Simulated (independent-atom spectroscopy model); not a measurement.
## X-ray reflectivity of ZnSe / GaN

Model calculation of the specular X-ray reflectivity by Parratt recursion with Névot-Croce roughness and Henke factors; no beam divergence or background; θ is the grazing angle of incidence, not 2θ. Photon energy 8047.8 eV; layers from the top.

| layer | density (g/cm³) | thickness (nm) | roughness of its top (nm) |
| --- | --- | --- | --- |
| ZnSe | 4.53 | 2.61 | 0.27 |
| GaN | 6.15 | substrate | 0.28 |

```
θ (°)  log₁₀ R
  0.1    -0.01
 0.15    -0.01
  0.2    -0.02
 0.25    -0.03
  0.3    -0.05
 0.35    -0.54
  0.4    -1.17
 0.45    -1.58
  0.5    -1.91
 0.55    -2.21
  0.6    -2.48
 0.65    -2.74
  0.7    -2.98
 0.75    -3.21
  0.8    -3.41
 0.85    -3.57
  0.9    -3.68
 0.95    -3.75
    1    -3.78
 1.05    -3.80
  1.1    -3.80
 1.15    -3.81
  1.2    -3.82
 1.25    -3.83
  1.3    -3.85
 1.35    -3.87
  1.4    -3.90
 1.45    -3.93
  1.5    -3.97
 1.55    -4.02
  1.6    -4.07
 1.65    -4.12
  1.7    -4.18
 1.75    -4.25
  1.8    -4.32
 1.85    -4.39
  1.9    -4.47
 1.95    -4.56
    2    -4.65
 2.05    -4.75
  2.1    -4.85
 2.15    -4.96
  2.2    -5.08
 2.25    -5.20
  2.3    -5.33
 2.35    -5.45
  2.4    -5.58
 2.45    -5.69
  2.5    -5.78
 2.55    -5.84
  2.6    -5.87
 2.65    -5.88
  2.7    -5.86
 2.75    -5.84
  2.8    -5.82
 2.85    -5.80
  2.9    -5.78
 2.95    -5.77
    3    -5.77
 3.05    -5.77
```

The reflectivity stays below one half from 0.35° on. Away from its ends the grid shows 1 minimum deeper than 0.02 in log₁₀ R, and log₁₀ R is -5.8 at 3.05°.
